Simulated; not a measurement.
Input:

SnS₂ (CdI2 type)

```
SnS2
1.0
    7.25193     0.00000     0.00000
   -1.81298     3.14018     0.00000
    0.00000     0.00000     5.57353
Sn S
2 4
Direct
  0.00000   0.00000   0.00000
  0.50000   0.00000   0.00000
  0.16667   0.66667   0.26441
  0.66667   0.66667   0.26441
  0.33333   0.33333   0.73559
  0.83333   0.33333   0.73559
```

Scan: atom 1 (Sn, nearest neighbour S at 2.560 Å; its periodic images, 3.6 Å or more away, move with it) is displaced along Cartesian z, direction (0.000, 0.000, 1.000) in Cartesian axes, by s. The other atoms stay.

Calculation: PBEsol-D3(BJ) (plane waves to 420 eV, PAW, scalar-relativistic). k mesh 9×9×5 (Γ-centred), Fermi-Dirac smearing 0.05 eV. E stands for the smeared free energy. SnS2 was relaxed with its symmetry unable to fall. The PAW data are the program's earlier set. The zero of ΔE is the undisplaced structure.

The scan covers s from -0.260 to 0.260 Å in 11 points.

Problem. Is this a single well or a double well?

Solution. A single well with its minimum at or next to zero displacement.

Problem. Is the energy the same for equal positive and negative displacements?

Solution. Even: the same for both signs. With its periodic images moving along, the atom's site symmetry in this cell is 2/m.

Problem. What is the force constant k = d²E/ds² of this move at s = 0?

Solution. 12.7 eV/Å².

(A displaced cell: forces are minus the slopes of the energy, force constants its curvatures, and phonons follow from these.)
